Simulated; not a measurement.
**Polymorphs of Bi₂Se₃**

10 relaxations of Bi2Se3 ended in 8 distinct structures. Level of theory: r2SCAN (plane waves to 500 eV, PAW, scalar-relativistic).

| # | space group | Pearson | type | E − E(lowest) (eV/atom) | V (Å³/atom) | gap (eV, no SOC) | runs ending here | spin order |
|---|---|---|---|---|---|---|---|---|
| 1 | P-3m1 | hP5 | – | 0.000 | 30.71 | 0.92 | 3 | non-magnetic |
| 2 | P6₃/mcm | hP10 | – | 0.105 | 30.90 | 0.59 | 1 | non-magnetic |
| 3 | R32 | hR5 | – | 0.186 | 33.70 | 0.92 | 1 | non-magnetic |
| 4 | P4/mbm | tP10 | – | 0.19 | 27.84 | 0.00 | 1 | non-magnetic |
| 5 | Pn-3m | cP10 | – | 0.38 | 33.10 | 0.00 | 1 | non-magnetic |
| 6 | I4/mmm | tI10 | – | 0.41 | 29.41 | 0.00 | 1 | non-magnetic |
| 7 | I4/mmm | tI10 | – | 0.49 | 29.50 | 0.00 | 1 | non-magnetic |
| 8 | P4/mmm | tP5 | – | 0.68 | 35.84 | 0.00 | 1 | ferromagnetic |

P-3m1, hP5, non-magnetic is the lowest among the structures calculated here.

Bi2Se3 is modelled in the trigonal space group P-3m1 (No. 164), Pearson symbol hP5. Cell: a = 4.161 Å, b = 4.161 Å, c = 10.237 Å, α = 90.00°, β = 90.00°, γ = 120.00°. Bi on 2d sees 3 Se at 2.857 Å and 3 Se at 3.091 Å (octahedral). Se1 on 1a is coordinated by 6 Bi at 3.091 Å (octahedral). Se2 on 2d sees 3 Bi at 2.857 Å (trigonal pyramidal). (Neighbours: up to the widest gap in distance over summed covalent radii, below 1.35, at either atom; cation-cation and far metal-metal contacts left out.)

Probably no minimum, since a slightly shaken restart fell lower: R32, hR5, non-magnetic (by 0.05 eV/atom, to P1). 1 run with a doubtful electronic state, a coarser numerical grid, an end not at rest or a source that can't be used is left out. 1 generated cell of layers, chains or molecules, poorly bound without dispersion, is left out. The P-3m1 structure is also layered (Se-Bi-Se-Bi-Se sheets stacked along c); no dispersion correction was added, so its c axis and volume are probably too large. Each run could gain symmetry but not lose that of its start, so entries can be saddle points. Known forms of Bi2Se3 include space group No. 166. That form is not among the structures calculated here. All of these are generated cells (placed on structure types, drawn at random, substituted or restacked) that were not matched to a known phase here. Each structure is listed in the lowest spin state found for it. Static energies at zero pressure. Spin states reached: non-magnetic, ferromagnetic; non-magnetic ones ran without spin or lost their moments; spin orders were not searched systematically. Spin-orbit coupling is missing; with elements this heavy it can move band edges by tenths of an eV or more. Gaps of cells over 8 atoms come from the SCF mesh and high-symmetry points alone.
